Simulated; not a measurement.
Cd$_{4}$Te$_{3}$Se in space group Pmm2 (No. 25; Pearson symbol oP8), PBE (plane waves, PAW), all energies at zero smearing, with the estimated change up to a 700 eV cutoff added, with one set of potentials and settings (totals compare only within such a set). Cell of 8 atoms (4 Cd, 3 Te, 1 Se): -59430.758 eV.

| element | reference phase | E (eV/atom) |
|---|---|---|
| Cd | P6_3/mmc, 2 atoms in the cell | -8254.4547 |
| Te | P3_221, 3 atoms in the cell | -6979.9590 |
| Se | P3_121, 3 atoms in the cell | -5469.0798 |

Formation energy per atom, worked out: (-59430.758 − 4×(-8254.4547) − 3×(-6979.9590) − 1×(-5469.0798))/8 = -0.498 eV/atom (-48 kJ per mol of atoms), at 0 K, without zero-point energy or fitted corrections.

The workflow started from a Materials Project entry (that database holds measured and hypothetical structures alike); the Crystallography Open Database copy checked does not list it. Whether it is the stable phase at ambient conditions was not checked. The PBE relaxation kept the symmetry of its start; its stability against distortions is not shown here. The references are the lowest solids computed at this level, not always the standard phases. Spin–orbit coupling is left out wherever it is not named.

Potentials: the later of the program's two PAW sets.
